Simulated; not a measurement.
# CmNF (PbFCl-type structure)

The computed numbers are results of r²SCAN, scalar-relativistic (collinear spin) in a plane-wave PAW code at 500 eV, Γ-centred 8×8×6 mesh, 0.05 eV Gaussian smearing; PAW files: the program's generated set soft_2.

```
CELL_PARAMETERS angstrom
3.88970 0.00000 0.00000
0.00000 3.88970 0.00000
0.00000 0.00000 5.93487
ATOMIC_POSITIONS crystal
Cm 0.50000 0.00000 0.20231
Cm 0.00000 0.50000 0.79769
N 0.00000 0.00000 0.00000
N 0.50000 0.50000 0.00000
F 0.50000 0.00000 0.59809
F 0.00000 0.50000 0.40191
```

The cell came from substitution into a structure type; no database entry of this phase was matched, which doesn't show that none exists.

At this volume the pressure is -3.1 GPa, so the search was stopped short, and this level's equilibrium lies at a smaller volume.

- Space group: P4/nmm (No. 129)
- Volume: 14.97 Å³/atom
- Band gap: zero (metallic)
- Density of states at the Fermi level: 0.27 states/(eV·atom)
- Magnetic state: ferromagnetic
- Site spin moments: Cm 6.06; N -0.63 μB
- Spin moment of the cell: 12.00 μB
- Bader charges: Cm 2.09; N -1.26; F -0.83 e
- f electrons (orthogonalised atomic orbitals): Cm 7.04

Formal charges Cm⁴⁺, N³⁻, F⁻ leave Cm⁴⁺ with an open 5f⁶ shell. The run still finds no gap: within 0.1 eV of the Fermi level the projected states are 48 % N 2p, 30 % Cm 5f, 15 % Cm 6d.

Bader charges against formal ones: Cm +2.09 (+4), N −1.26 (−3), F −0.83 (−1). The cations give up 52 % of the formal charge; Bader charges stay under formal ones because the anions' density reaches into the cations' basins, the more so the higher the formal charge and the softer the anion.

Without a U the 5f levels of Cm lie too near the Fermi level, so their share of the states there, and what hangs on it, is overstated. Spin–orbit coupling, which matters for such heavy elements, is left out. The run wasn't fully tested for a lower electronic state. Site moments are of spin, integrated over atomic spheres. The moments were started parallel, and the real magnetic order may be another.

Cost: the run behind this (6 atoms in its input, 2 SCF iterations) needed 28 s on 8 threads (processor not recorded). The program was a development build.
